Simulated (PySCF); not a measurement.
**What different calculations give for CdSe (SMILES [Se]=[Cd])**

**Molecular properties.** Dipole moment: 7.48 D (HF/def2-TZVPD, PySCF) [1]. Dipole moment: 7.48 D (HF/def2-TZVPD, PySCF) [2]. Dipole moment: 5.22 D (PBE/def2-TZVPD, PySCF) [1]. Dipole moment: 5.67 D (r2SCAN/def2-TZVPD, PySCF) [1]. Dipole moment: 6.03 D (ωB97X/def2-TZVPD, PySCF) [2]. Highest occupied level: -8.16 eV (HF/def2-TZVPD, PySCF) [2]. Highest occupied level: -8.16 eV (HF/def2-TZVPD, PySCF) [1]. Highest occupied level: -5.13 eV (PBE/def2-TZVPD, PySCF) [1]. Highest occupied level: -5.28 eV (r2SCAN/def2-TZVPD, PySCF) [1]. Highest occupied level: -8.27 eV (ωB97X/def2-TZVPD, PySCF) [2]. Mean static polarisability: 86.3 bohr³ (HF/def2-TZVPD, PySCF) [1]. Mean static polarisability: 84.7 bohr³ (HF/def2-TZVPD, PySCF) [2]. Mean static polarisability: 77.6 bohr³ (PBE/def2-TZVPD, PySCF) [1]. Mean static polarisability: 77.8 bohr³ (r2SCAN/def2-TZVPD, PySCF) [1]. Mean static polarisability: 79.6 bohr³ (ωB97X/def2-TZVPD, PySCF) [2]. Orbital gap: 6.64 eV (HF/def2-TZVPD, PySCF) [2]. Orbital gap: 6.62 eV (HF/def2-TZVPD, PySCF) [1]. Orbital gap: 0.25 eV (PBE/def2-TZVPD, PySCF) [1]. Orbital gap: 0.48 eV (r2SCAN/def2-TZVPD, PySCF) [1]. Orbital gap: 5.90 eV (ωB97X/def2-TZVPD, PySCF) [2].

[1] gas phase, geometry B3LYP-D3(BJ)/def2-TZVP. [2] gas phase, geometry PBE0-D3(BJ)/def2-TZVP.

All values are for the closed-shell singlet of the diatomic molecule. A triplet, which may lie close in energy or below, was not compared. Read each number with its level of theory.
